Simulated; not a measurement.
MgSe (rock salt)

```yaml
crystal:
  lattice:
    - [0.00000, 5.50839, 5.50839]
    - [2.75420, 2.75420, 5.50839]
    - [2.75420, 2.75420, 0.00000]
  atoms:
    - { symbol: Se, position: [0.00000, 0.00000, 0.00000] }
    - { symbol: Se, position: [0.50000, 0.00000, 0.00000] }
    - { symbol: Mg, position: [0.00000, 0.50000, 0.50000] }
    - { symbol: Mg, position: [0.50000, 0.50000, 0.50000] }
```

The atoms are displaced by Q × the pattern below (from a DFPT mode at X = (0.5, 0.5, 0.0), largest move 1; Q in Å), at fixed cell. It is one choice among 2 degenerate patterns. (q is in reciprocal vectors of the primitive cell; the cell shown is doubled to hold the pattern.)

```csv
atom,x,y,z
Se1,0.000,0.372,0.000
Se2,0.000,-0.372,0.000
Mg3,0.000,1.000,0.000
Mg4,0.000,-1.000,0.000
```

Computed with PBE (plane waves to 420 eV, PAW, scalar-relativistic). k mesh 10×10×10 (Γ-centred), Fermi-Dirac smearing 0.05 eV. The energy includes the smearing's −TS. MgSe was relaxed with its symmetry unable to fall. The zero of ΔE is the undisplaced structure.

```json
[
 {"Q (Å)": "-0.180", "ΔE (meV/cell)": "169.8"},
 {"Q (Å)": "-0.150", "ΔE (meV/cell)": "112.8"},
 {"Q (Å)": "-0.120", "ΔE (meV/cell)": "withheld"},
 {"Q (Å)": "-0.090", "ΔE (meV/cell)": "38.0"},
 {"Q (Å)": "-0.060", "ΔE (meV/cell)": "16.5"},
 {"Q (Å)": "-0.030", "ΔE (meV/cell)": "4.1"},
 {"Q (Å)": "0.000", "ΔE (meV/cell)": "0.0"},
 {"Q (Å)": "0.030", "ΔE (meV/cell)": "4.1"},
 {"Q (Å)": "0.060", "ΔE (meV/cell)": "16.5"},
 {"Q (Å)": "0.090", "ΔE (meV/cell)": "38.0"},
 {"Q (Å)": "0.120", "ΔE (meV/cell)": "withheld"},
 {"Q (Å)": "0.150", "ΔE (meV/cell)": "112.8"},
 {"Q (Å)": "0.180", "ΔE (meV/cell)": "169.8"}
]
```

Q: Fit an even polynomial form (powers 2, 4) to the given rows and predict ΔE at Q = -0.120.

A: Least squares on the 11 given rows: ΔE = (4502)·Q² + (22770)·Q⁴, in meV/cell with Q in Å; root-mean-square residual 0.03 meV/cell. At -0.120 the fit gives 69.6 meV/cell; the calculation gives 69.6 meV/cell, the same to the digits shown. The quadratic term alone would give 64.8 meV/cell.

(A displaced cell: forces are minus the slopes of the energy, force constants its curvatures, and phonons follow from these.)
